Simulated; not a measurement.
## Relaxation of Cd2FeAs2

Theory: DFT r2SCAN, scalar-relativistic, plane waves, PAW. Settings: 500 eV cutoff, 12×12×6 k-mesh, Gaussian smearing of 0.10 eV, collinear spin.

What was changed in CaCd2As2: Ca → Fe on all its sites, cell and atoms relaxed.

With moments and this functional the run may sit in a state above the lowest one.

Command:

```bash
dft run input.yaml --threads 1 --pin off --max-ram 2560MiB --backend cpu --events-out ev --progress --plain --runs-dir out
```

Input:

```yaml
crystal:
  lattice:
    - [4.2124323694, 0.0, 0.0]
    - [-2.1062161847, 3.6480734437, 0.0]
    - [0.0, 0.0, 6.7896839596]
  atoms:
    - { symbol: Fe, position: [0.0, 0.0, 0.0], spin: 3.69 }
    - { symbol: Cd, position: [0.3333333333, 0.6666666667, 0.6288460413] }
    - { symbol: Cd, position: [0.6666666667, 0.3333333333, 0.3711539587] }
    - { symbol: As, position: [0.3333333333, 0.6666666667, 0.1950580132] }
    - { symbol: As, position: [0.6666666667, 0.3333333333, 0.8049419868] }
basis:
  ecutwfc: 500
kpoints:
  mp_grid: { grid: [12, 12, 6] }
hamiltonian:
  xc: r2scan
scf:
  occupations: { method: gaussian, width: 0.1 }
output:
  forces: true
  stress: true
  eigenvalues: true
  populations: true
magnetization:
  spin_polarized: true
relax:
  adjacent_minimum: "off"
  f_tol: 0.01
  max_steps: 60
  cell: { stress_tol: 0.1 }
```

F is the free energy. Steps run on the plane waves of an earlier cell, but the last one, and at times one on the way, on a freshly chosen basis, so a repeated geometry can differ a little in energy.

Steps:

```csv
step,F − F(1) (eV),largest force component (eV/Å),V (Å³/atom),P (GPa)
1,0.0000,0.068,20.868,-0.02
2,-0.0018,0.007,20.876,0.10
3,-0.0017,0.007,20.923,-0.06
4,-0.0019,0.007,20.923,-0.06
```

Relaxed structure:

```cif
data_structure
_symmetry_space_group_name_H-M 'P 1'
_symmetry_Int_Tables_number 1
_cell_length_a 4.2263
_cell_length_b 4.2263
_cell_length_c 6.7628
_cell_angle_alpha 90.000
_cell_angle_beta 90.000
_cell_angle_gamma 120.000
_cell_volume 104.61
loop_
_atom_site_label
_atom_site_type_symbol
_atom_site_fract_x
_atom_site_fract_y
_atom_site_fract_z
_atom_site_occupancy
Fe1 Fe 0.00000 0.00000 0.00000 1
Cd1 Cd 0.33333 0.66667 0.63087 1
Cd2 Cd 0.66667 0.33333 0.36913 1
As1 As 0.33333 0.66667 0.19692 1
As2 As 0.66667 0.33333 0.80308 1
```

It takes space group P-3m1 (No. 164, trigonal). The conventional cell has a = 4.226 Å, b = 4.226 Å, c = 6.763 Å, α = 90.00°, β = 90.00°, γ = 120.00°. Fe (site symmetry -3m) has 6 As at 2.78 Å as nearest neighbours. Cd (site symmetry 3m) has 4 As at 2.70 to 2.93 Å and 3 Cd at 3.01 Å as nearest neighbours. As (site symmetry 3m) has 4 Cd at 2.70 to 2.93 Å and 3 Fe at 2.78 Å as nearest neighbours.

The run converged. Time: 4.1 min on 1 thread of AMD EPYC 9R45 96-Core Processor (Zen 5), with other jobs on the host, peak memory 1.3 GiB.